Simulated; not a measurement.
Data:

CsPbCl₃ (cubic perovskite, Pm-3m), a = b = c = 5.733 Å, α = β = γ = 90.00°.

This is the PBE-relaxed structure.

Problem. All from PBE in a plane-wave PAW code, unless another level is named. Estimate the electronic dielectric constant ε∞ (DFPT).

Solution. 3.70.

Problem. Next, the Bader charges?

Solution. Cs +0.90, Pb +1.27, Cl -0.72 e.

This is a known high-temperature phase of the composition, computed here at zero pressure and temperature. The PBE relaxation kept the symmetry of its start; phonons on a q-mesh show weakly imaginary modes. Spin–orbit coupling is left out wherever it is not named.

Potentials: the later of the program's two PAW sets.
